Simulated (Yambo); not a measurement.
BSE-type run in Yambo on MgO₂H₂ (space group P-3m1, No. 164), at zero momentum.

Quantum ESPRESSO step (LDA, PseudoDojo standard norm-conserving files, scalar-relativistic):
```
&CONTROL
  calculation = 'nscf'
  pseudo_dir = './pseudo'
  outdir = './out'
/
&SYSTEM
  ibrav = 0
  nat = 5
  ntyp = 3
  ecutwfc = 84.0
  ecutrho = 336.0
  occupations = 'fixed'
  force_symmorphic = .true.
  nbnd = 30
/
&ELECTRONS
  conv_thr = 5e-09
  diago_full_acc = .true.
  diago_thr_init = 1e-08
/
ATOMIC_SPECIES
H 1.0080 H.upf
O 15.9990 O.upf
Mg 24.3050 Mg.upf
CELL_PARAMETERS angstrom
  3.142450203000   0.000000000000   0.000000000000
 -1.571225102000   2.721441706000   0.000000000000
  0.000000000000   0.000000000000   4.616820000000
ATOMIC_POSITIONS crystal
H   0.666666667000   0.333333333000   0.565700000000
H   0.333333333000   0.666666667000   0.434300000000
O   0.666666667000   0.333333333000   0.774410000000
O   0.333333333000   0.666666667000   0.225590000000
Mg   0.000000000000   0.000000000000   0.000000000000
K_POINTS automatic
9 9 6 0 0 0
```

Yambo input:
```
rim_cut
optics
bse
bss
dipoles
em1s
RandQpts= 1000000
RandGvec= 1 Ry
FFTGvecs= 40 Ry
Chimod= "HARTREE"
BSKmod= "SEX"
BSEmod= "resonant"
BSSmod= "hs"
BSENGexx= 15 Ry
BSENGBlk= 3 Ry
% KfnQP_E
 3.045 | 1.0 | 1.0 |
%
% BSEQptR
 1 | 1 |
%
% BSEBands
 7 | 15 |
%
% BEnRange
 0.0 | 16.4 | eV
%
% BDmRange
 0.15 | 0.15 | eV
%
BEnSteps= 328
% BLongDir
 1.0 | 0.0 | 0.0 |
%
BSHayTrs= -0.02
BSSNEig= 24
WRbsWF
% BndsRnXs
 2 | 26 |
%
NGsBlkXs= 3 Ry
% LongDrXs
 1.0 | 1.0 | 1.0 |
%
```

From the report:

The dimension is k points × valence × conduction bands = 486 × 6 × 3 = 8748.
```
   [SLEPC] Approach                          : Krylov-Schur
   [SLEPC] Number of requested eigenvalues   :  24
   [SLEPC] Number of eigenvalues        [NEV]:  24
    [K] Dimension                                    :   8748
    [K] Bands                                        :   7  15
    [K] Exchange res                                 : yes
    [K] Correlation res                              : yes
    [K] W interaction is bare                        : no
    [K] RL vectors exchange                          :  287
    [K] RL vectors correlation                       :   35
    [W] Matrix size                                  :   35
    [W] Bands                                        :   2  26
    [W] Coulomb Cutoff                               : none
    [W] Hxc Kernel                                   : HARTREE
```

Geometry of the Materials Project entry, not relaxed at this level.

The distance between layers or molecules is the database entry's, not relaxed here. Functionals without dispersion can leave it too large, which widens gaps and weakens the response across layers: the numbers belong to this cell.
